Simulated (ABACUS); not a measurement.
Worked example: self-consistent single point of SnSe (Pnma, 8 atoms in the cell; from Materials Project mp-691, lattice scaled a little) in ABACUS.

All values come from this method and carry its errors: PBE, numerical atomic orbitals SZP (confined pseudo-atomic orbitals with Gaussian additions; energy shift 0.01 Ry), PseudoDojo 0.5 standard norm-conserving PBE (tails mended) pseudopotentials run with ABACUS.

```yaml
crystal:
  lattice:
    - [11.95374, 0.00000, 0.00000]
    - [0.00000, 4.22858, 0.00000]
    - [0.00000, 0.00000, 4.81749]
  atoms:
    - { symbol: Sn, position: [0.61879, 0.75000, 0.37655] }
    - { symbol: Sn, position: [0.38121, 0.25000, 0.62345] }
    - { symbol: Sn, position: [0.88121, 0.25000, 0.87655] }
    - { symbol: Sn, position: [0.11879, 0.75000, 0.12345] }
    - { symbol: Se, position: [0.14855, 0.25000, 0.50918] }
    - { symbol: Se, position: [0.85145, 0.75000, 0.49082] }
    - { symbol: Se, position: [0.35145, 0.75000, 0.00918] }
    - { symbol: Se, position: [0.64855, 0.25000, 0.99082] }
```

Reference input (self-consistent single point, DFT, LDA (PW92), numerical atomic orbitals SZP (confined pseudo-atomic orbitals with Gaussian additions; energy shift 0.01 Ry), PseudoDojo 0.4 standard norm-conserving LDA (tails mended) pseudopotentials): basis = SZP numerical atomic orbitals, energy shift 0.01 Ry; KPT = Gamma 1 3 3 0 0 0; basis_type = lcao; dft_functional = PWLDA; ecutwfc = 100 Ry; smearing_method = fd; smearing_sigma = 0.00367493 Ry; potentials = PseudoDojo 0.4 standard norm-conserving LDA (tails mended); symmetry = 1; symmetry_prec = 1e-05; ks_solver = scalapack_gvx; scf_nmax = 100. This run's input differs from it in these lines:

```diff
@@ -6,3 +6,3 @@
 orbital_dir          ./
-dft_functional       PWLDA
+dft_functional       PBE
 ecutwfc              100.0
@@ -26,4 +26,4 @@
 NUMERICAL_ORBITAL
-Sn_lda_7.4au_1s1p2d1f.orb
-Se_lda_5.9au_1s1p2d1f.orb
+Sn_pbe_7.5au_1s1p2d1f.orb
+Se_pbe_5.9au_1s1p2d1f.orb
```

Output (repeated stretches shortened):

```
 SELF-CONSISTENT
 -------------------------------------------

                  longest orb rcut (Bohr) = 7.5
   longest nonlocal projector rcut (Bohr) = 2.66
                     search radius (Bohr) = 20.3

                          real space grid = [ 144, 54, 60 ]
                                 init_chg = atomic

 LCAO ALGORITHM --------------- ION=   1  ELEC=   1--------------------------------

 Density error is 0.039493582722
 E_KohnSham     -1600.5269517950     -21776.2863469833
 E_Fermi        0.5686998748         7.7375587486

 LCAO ALGORITHM --------------- ION=   1  ELEC=   2--------------------------------

   [... lines left out ...]

   [... 4 blocks of this kind left out ...]

 LCAO ALGORITHM --------------- ION=   1  ELEC=   7--------------------------------

 Density error is 3.64571032823e-06
 E_KohnSham     -1600.6134897530     -21777.4637563059
 E_Fermi        0.5856447811         7.9681060264

 LCAO ALGORITHM --------------- ION=   1  ELEC=   8--------------------------------

 Density error is 5.61424787806e-07
 E_KohnSham     -1600.6134897532     -21777.4637563082
 E_KS(sigma->0) -1600.6134853800     -21777.4636968077
 E_entropy(-TS) -0.0000087464        -0.0001190009
 E_Fermi        0.5856473499         7.9681409779
 charge density convergence is achieved
 final etot is -21777.463756 eV
 EFERMI = 7.9681409779 eV

 STATE ENERGY(eV) AND OCCUPATIONS    NSPIN == 1
   [... 70 lines left out ...]

 TOTAL-FORCE (eV/Angstrom)
                       Sn1         0.1154361609         0.0000000000        -0.0298644262
                       Sn2        -0.1154361609         0.0000000000         0.0298644262
                       Sn3        -0.1154361609         0.0000000000        -0.0298644262
                       Sn4         0.1154361609         0.0000000000         0.0298644262
                       Se1        -0.1048490564         0.0000000000        -0.0247677208
                       Se2         0.1048490564         0.0000000000         0.0247677208
                       Se3         0.1048490564         0.0000000000        -0.0247677208
   [... lines left out ...]

 TOTAL-STRESS (KBAR)
       -15.2112356755         0.0000000000         0.0000000000
         0.0000000000       -15.7311928241         0.0000000000
         0.0000000000        -0.0000000000       -33.4209495827
 TOTAL-PRESSURE: -21.454459 KBAR

 --------------------------------------------
 !FINAL_ETOT_IS -21777.4637563081996632 eV
 --------------------------------------------
```

The run converged in 8 iterations. Against the reference run the pressure goes from -5.95 to -2.15 GPa and the largest force goes from 0.323 to 0.119 eV/Å.

The atom-centred basis is finite, which shifts total energies, pressures and forces against plane waves. A single-zeta basis is rough, for pressures and forces above all. The structure comes from a collection of computed structures, made at another level of theory; the collection holds predicted forms beside known ones. Its lattice was then scaled.

Cost on one core: very roughly 21 core-seconds.

The atomic orbitals were generated for these runs; they are not ABACUS's published sets and were checked against plane waves on a few crystals only.

“Tails mended”: in these copies of the files the far tail of each local potential was reset to the Coulomb form.
